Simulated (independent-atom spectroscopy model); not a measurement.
**Microprobe k-ratios of LaSi₂Ir₂**

Material: LaSi₂Ir₂, density 11.205 g/cm³ (from a cell in the Crystallography Open Database). k-ratios are calculated against notional pure-element standards by Monte Carlo with 8000 tracks; absorption is included, secondary fluorescence is not, and H to Be give no line.

Input settings:

```yaml
task: "epma"
elements: ["La", "Si", "Ir"]
counts: [1, 2, 2]
density: 11.205   # g/cm^3
beam_energy: 20.0   # keV
take_off_angle: 40   # deg
```

Beam 20 keV at normal incidence, take-off angle 40°.

```
 line  mass share (%)  k-ratio  k / mass fraction  escaping fraction  mean depth (nm)
La Lα            24.0    0.215               0.90               0.80              230
Si Kα             9.7   0.0749               0.77               0.51              260
Ir Mα            66.3    0.532               0.80               0.55              260
```

Run: 0.95 s of CPU time on 1 thread of Intel(R) Xeon(R) Processor @ 2.60GHz (shared host), peak memory 0.87 GiB. The time includes the standards where they had not yet been cached.
